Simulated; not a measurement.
**Data sheet: KMgH$_{3}$ (DFT)**

KMgH3:
```cif
data_H3KMg
_chemical_formula_sum 'K1 Mg1 H3'
_space_group_name_H-M_alt 'Pm-3m'
_space_group_IT_number 221
_space_group_name_Hall '-P 4 2 3'
_cell_length_a 3.97639
_cell_length_b 3.97639
_cell_length_c 3.97639
_cell_angle_alpha 90.000
_cell_angle_beta 90.000
_cell_angle_gamma 90.000
loop_
_atom_site_label
_atom_site_type_symbol
_atom_site_symmetry_multiplicity
_atom_site_Wyckoff_symbol
_atom_site_fract_x
_atom_site_fract_y
_atom_site_fract_z
_atom_site_occupancy
K1 K 1 a 0.00000 0.00000 0.00000 1
Mg1 Mg 1 b 0.50000 0.50000 0.50000 1
H1 H 3 c 0.00000 0.50000 0.50000 1
```

Space group Pm-3m (No. 221), cubic perovskite; conventional cell a = b = c = 3.9764 Å, α = β = γ = 90.00°.

Method: PBEsol (plane waves, PAW). Geometry: relaxed at this level of theory. Other levels are named where they apply.

Cell and energy:

```json
{
  "volume_per_atom": "12.57 Å³",
  "density": "1.75 g/cm³",
  "Formation energy from the elements (no fitted shifts)": "-0.29 eV/atom"
}
```

Electronic structure:

```json
{
 "band_gap": "2.36 eV (indirect)",
 "valence_band_maximum": "at X",
 "conduction_band_minimum": "at R",
 "smallest_direct_gap_on_the_standard_path": "4.55 eV",
 "electron_effective_mass": "0.35 mₑ (isotropic)",
 "Weight of the conduction-edge state by species (Voronoi cells)": "H 54 %, Mg 44 %",
 "hole_effective_mass": "0.50, 0.50, 1.6 mₑ (principal values)",
 "Weight of the valence-edge state by species (Voronoi cells)": "H 94 %, Mg 4 %",
 "HSE06 gap on the PBEsol cell": "3.61 eV"
}
```

Mechanics:

```json
{
  "Bulk modulus (Birch–Murnaghan fit)": "36.5 GPa",
  "Pressure derivative B′": "3.7",
  "Elastic constants (relaxed ions, GPa)": "C11 = 72.4, C12 = 18.6, C44 = 38.9",
  "mechanical_stability": "stable (all eigenvalues of C positive)",
  "hill_bulk_and_shear_moduli": "36.6 and 33.5 GPa",
  "Young's modulus": "77.1 GPa",
  "Poisson's ratio": "0.15",
  "debye_temperature_from_the_elastic_constants": "615 K"
}
```

Dielectric response:

```json
{
  "Electronic dielectric constant ε∞ (DFPT)": "3.70",
  "Static dielectric constant ε0 (ions relaxed, cell fixed)": "9.17",
  "Born charges (a third of the trace)": "K +0.97, Mg +1.86, H -0.94 e"
}
```

Phonons:

```json
{
 "Highest zone-centre frequency (without LO–TO term)": "1208 cm^-1",
 "zone_centre_stability": "no imaginary mode at Γ",
 "dynamical_stability_on_the_path": "stable (no imaginary branch)",
 "zero_point_energy": "107.3 meV/atom",
 "Vibrational entropy at 300 K": "14.7 J/(K·mol of atoms)"
}
```

The first step of the workflow began from a Materials Project structure, measured or hypothetical; the Crystallography Open Database files this formula in space group No. 221, but the cells were not matched. Whether it is the stable phase at ambient conditions was not checked. Symmetry was held in the PBEsol relaxation. The references are the lowest solids computed at this level, not always the standard phases (solids in place of the gases).

Potentials: the later of the program's two PAW sets.
